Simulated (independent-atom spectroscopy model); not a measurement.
X-ray reflectivity of LiNbO₃ / SnO₂ / Cr / NbN / GaAs

Simulated: specular X-ray reflectivity by Parratt recursion with Névot-Croce roughness and Henke factors; no beam divergence or background; θ is the grazing angle of incidence, not 2θ. Photon energy 6930.3 eV; layers from the top.

| layer | density (g/cm³) | thickness (nm) | roughness of its top (nm) |
| --- | --- | --- | --- |
| LiNbO₃ | 4.62 | 11.7 | 0.73 |
| SnO₂ | 6.33 | 51.9 | 0.36 |
| Cr | 6.17 | 2.04 | 0.18 |
| NbN | 7.34 | 2.01 | 0.67 |
| GaAs | 5.32 | substrate | 0.13 |

| θ (°) | log₁₀ R |
| --- | --- |
| 0.07 | -0.01 |
| 0.09 | -0.01 |
| 0.11 | -0.01 |
| 0.13 | -0.02 |
| 0.15 | -0.02 |
| 0.17 | -0.02 |
| 0.19 | -0.03 |
| 0.21 | -0.03 |
| 0.23 | -0.04 |
| 0.25 | -0.05 |
| 0.27 | -0.05 |
| 0.29 | -0.06 |
| 0.31 | -0.08 |
| 0.33 | -0.10 |
| 0.35 | -0.15 |
| 0.37 | -0.26 |
| 0.39 | -0.57 |
| 0.41 | -1.38 |
| 0.43 | -2.12 |
| 0.45 | -1.84 |
| 0.47 | -1.56 |
| 0.49 | -1.57 |
| 0.51 | -1.46 |
| 0.53 | -1.56 |
| 0.55 | -1.59 |
| 0.57 | -1.59 |
| 0.59 | -1.81 |
| 0.61 | -1.86 |
| 0.63 | -1.89 |
| 0.65 | -2.22 |
| 0.67 | -2.34 |
| 0.69 | -2.33 |
| 0.71 | -2.79 |
| 0.73 | -2.99 |
| 0.75 | -2.76 |
| 0.77 | -3.26 |
| 0.79 | -3.16 |
| 0.81 | -2.75 |
| 0.83 | -2.99 |
| 0.85 | -3.11 |
| 0.87 | -2.66 |
| 0.89 | -2.70 |
| 0.91 | -3.07 |
| 0.93 | -2.85 |
| 0.95 | -2.66 |
| 0.97 | -2.92 |
| 0.99 | -3.30 |
| 1.01 | -2.94 |
| 1.03 | -2.93 |
| 1.05 | -3.48 |

The reflectivity stays below one half from 0.39° on. Away from its ends the grid shows 6 minima deeper than 0.02 in log₁₀ R, and log₁₀ R is -3.5 at 1.05°. Above the critical angle this step would barely resolve the fastest fringes.
